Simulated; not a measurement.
## NaAl3 (I4/mmm), an elastic constant from a strain scan

These are results of DFT PBEsol, scalar-relativistic, plane waves, PAW, not measurements. Settings: plane waves to 420 eV, k-mesh 16×16×16 (Γ-centred), Gaussian smearing 0.15 eV. No spin polarisation. Energies are free energies at this smearing, counted from the undisturbed cell; pressure is positive in compression.

The undisturbed cell (relaxed at this level; it needn't be the usual structure):

```yaml
crystal:
  lattice:
    - [-2.12313, 2.12313, 4.11960]
    - [2.12313, -2.12313, 4.11960]
    - [2.12313, 2.12313, -4.11960]
  atoms:
    - { symbol: Na, position: [0.00000, 0.00000, 0.00000] }
    - { symbol: Al, position: [0.75000, 0.25000, 0.50000] }
    - { symbol: Al, position: [0.25000, 0.75000, 0.50000] }
    - { symbol: Al, position: [0.50000, 0.50000, 0.00000] }
```

The cell is strained by ε times the Voigt pattern (0, 0, 1, 0, 0, 0) (xx, yy, zz, yz, xz, xy; engineering shear) with fractional coordinates fixed. The cell holds 4 atoms in V0 = 74.28 Å³. The stress column is τ = (1/V0) dE/dε, got from the stress tensor σ (compression positive) at each point as −det(1 + εP) σ : P(1 + εP)⁻¹, with P the pattern as a tensor.

```
      ε  ΔE (meV/atom)  τ (GPa)
-0.0600              ?        ?
-0.0300          3.825   -2.251
 0.0000          0.000   -0.012
 0.0150          0.847    0.978
 0.0450          7.585    2.852
```

Question: Which combination of elastic constants does this scan measure, and how large is it?

Answer: For small ε, τ = τ0 + Kε with K = pᵀCp, which for this pattern is C33 in the Cartesian frame shown. The parabola through τ at ε = -0.0300, 0 and 0.0150 has slope K = 69 GPa at zero. The energies per cell, E = NΔE, of the same two points give K = 2[E(ε₊)/ε₊ − E(ε₋)/ε₋]/[(ε₊ − ε₋)V0] = 71 GPa, in agreement.

Question: Predict the withheld row at ε = -0.0600 from the harmonic law, and compare.

Answer: ΔE = V0(τ0 ε + Kε²/2)/N = 14.451 meV/atom and τ = -4.14 GPa. The calculation gives 15.976 meV/atom and -4.78 GPa: the energy lies 11 % above the harmonic value, as bonds stiffen under compression.

In a metal these slopes depend on the k mesh and the smearing.

Run times: 5 of the runs behind this (PBEsol single point; inputs of 4 atoms) needed 18 to 20 s of wall time each (median 19 s), on one thread (processor not recorded). The program was a development build.
